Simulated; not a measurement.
**K2PtC2, first-principles data**

K$_{2}$PtC$_{2}$:
```xyz
5
Lattice="5.0978 0.0000 0.0000 -2.5489 4.4148 0.0000 0.0000 0.0000 5.1909" Properties=species:S:1:pos:R:3 pbc="T T T"
K      0.0000     2.9432     4.0206
K      2.5489     1.4716     1.1703
Pt     0.0000     0.0000     2.5954
C      0.0000     0.0000     4.5541
C      0.0000     0.0000     0.6367
```

Space group P-3m1 (No. 164); conventional cell a = b = 5.098 Å, c = 5.191 Å, α = β = 90.00°, γ = 120.00°.

Method: the unnamed program at the PBEsol level (PAW). Geometry: relaxed at this level of theory. Other levels are named where they apply.

Cell and energy:

- Volume per atom: 23.37 Å³
- Density: 4.23 g/cm³
- Formation energy from the elements (no fitted shifts): -0.029 eV/atom

Electronic structure:

Band gap: 0.87 eV (indirect)
Valence-band maximum: at A
Conduction-band minimum: at L (3 equivalent valleys)
Smallest direct gap on the standard path: 0.91 eV
Electron effective mass: 0.10, 0.59, 0.87 mₑ (principal values)
Electron effective mass with spin–orbit coupling: 0.099, 0.59, 0.88 mₑ (principal values)
Hole effective mass with spin–orbit coupling: 0.15, 15, 15 mₑ (principal values)
HSE06 gap on the PBEsol cell: 1.57 eV
Gap with spin–orbit coupling: 0.61 eV

Mechanics:

- Bulk modulus (Birch–Murnaghan fit): 28.4 GPa
- Pressure derivative B′: 4.7
- Elastic constants (relaxed ions, GPa): C11 = 40.6, C12 = 18.1, C13 = 9.3, C14 = -3.5, C33 = 370, C44 = 6.2
- Mechanical stability: stable (all eigenvalues of C positive)

The workflow started from a Materials Project entry (that database holds measured and hypothetical structures alike); the Crystallography Open Database copy checked does not list it. Its standing as an ambient phase is unchecked. Symmetry was held in the PBEsol relaxation; its stability against distortions is not shown here. The run is not spin-polarised. The references are the lowest solids computed at this level, not always the standard phases. Scalar-relativistic: spin–orbit coupling is off unless named, which matters more the heavier the elements.

Potentials: the later of the program's two PAW sets.
